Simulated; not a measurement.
The cell below belongs to a search over invented structures; it isn't taken from experiment.

Input and command of a plane-wave DFT calculation:

```yaml
crystal:
  lattice:
    - [-1.5220020844, 1.5220020844, 6.6380207831]
    - [1.5220020844, -1.5220020844, 6.6380207831]
    - [1.5220020844, 1.5220020844, -6.6380207831]
  atoms:
    - { symbol: Al, position: [0.185152789, 0.185152789, 0.0] }
    - { symbol: Al, position: [0.814847211, 0.814847211, 0.0] }
    - { symbol: Ni, position: [0.0, 0.0, 0.0] }
    - { symbol: Ni, position: [0.601633819, 0.601633819, 0.0] }
    - { symbol: Ni, position: [0.398366181, 0.398366181, 0.0] }
basis:
  ecutwfc: 420
kpoints:
  mp_grid: { grid: [18, 18, 18] }
hamiltonian:
  xc: pbe
scf:
  occupations: { method: gaussian, width: 0.1 }
output:
  forces: true
  stress: true
  eigenvalues: true
relax:
  adjacent_minimum: "off"
  f_tol: 0.01
  max_steps: 80
  cell: { stress_tol: 0.05 }
```

```bash
dft run input.yaml --threads 4 --pin off --max-ram 8192MiB --backend cpu --events-out ev --progress --plain --runs-dir out
```

Processor: Intel(R) Xeon(R) Processor @ 2.50GHz (Skylake/Cascade Lake), 4 threads, on a host shared with other jobs.

Question: How long does it run, and how much memory does it take?

Answer: About 2.8 min, peak memory 1.1 GiB. It solves 36 bands at 480 k points (after reduction by symmetry) with about 1187 plane waves (on the last cell), in 40 SCF iterations over 6 ionic steps.
